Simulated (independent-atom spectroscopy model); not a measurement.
X-ray fluorescence of Lu₂Cr₂C₃

Material: Lu₂Cr₂C₃, density 9.175 g/cm³ (from a DFT-relaxed cell). Simulated primary fluorescence of a thick homogeneous sample (Sherman equation, xraylib cascade cross sections); no secondary enhancement or detector response. Only a fixed set of main lines is modelled (Kα, Kβ; from Sc Lℓ, Lη, Lα, Lβ1-4,6,15, Lγ1-3; from Gd Mα and Mβ, which are rough), and Siegbahn partners within 80 eV are merged at their weighted mean. Lines under 1 keV or 0.3 % are left out.

Conditions: 30 keV photons, incidence 45°, take-off 45° from the surface.

```
energy (keV)  assignment  relative intensity  depth (μm)
       1.582    Lu Mα1,2                 2.6        0.52
       1.633       Lu Mβ                0.43        0.28
       5.412    Cr Kα1,2                18.4         2.4
       5.947    Cr Kβ1,3                 3.0         3.0
       6.753       Lu Lℓ                 3.2         2.8
       7.650    Lu Lα1,2               100.0         3.9
       7.857       Lu Lη                 1.9         4.1
       8.607      Lu Lβ4                22.9         5.2
       8.709      Lu Lβ1                90.6         5.3
       8.738      Lu Lβ6                 1.5         5.4
       8.847      Lu Lβ3                31.9         5.5
       9.048   Lu Lβ2,15                25.8         5.8
      10.144      Lu Lγ1                12.0         3.9
      10.490    Lu Lγ2,3                 8.4         3.3
```

The depth is the 1/e sampling depth of each line in this geometry.

Q: How do the shares of the listed intensity compare with the atomic fractions?

A: Lu: 93.4 % of the intensity, 28.6 % of the atoms; Cr: 6.6 % of the intensity, 28.6 % of the atoms. Excitation, fluorescence yield and absorption in the matrix differ from line to line. No peak is listed for C (not excited, outside the range or under the cut).
